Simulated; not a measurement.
AlN (wurtzite), relaxed and computed with several functionals (plane waves, PAW).

```
functional  a (Å)  c (Å)  V (Å³/atom)  gap (eV)  B₀ by P(V) fit (GPa)
----------  -----  -----  -----------  --------  --------------------
HSE06       3.105  4.968        10.37      5.62                   212
r²SCAN      3.107  4.978        10.40      4.87                   210
LDA         3.089  4.943        10.21      4.42                   210
PBE         3.130  5.017        10.64      4.04                   193
```

All cells were relaxed under the symmetry of their starts (and spin orders); stability against distortions was not tested throughout.

Potentials: the earlier of the program's two PAW sets. The files were generated under PBE; for other functionals the program regenerates the frozen cores, and for LDA and PBEsol the local potential too.

The program is a plane-wave DFT code.
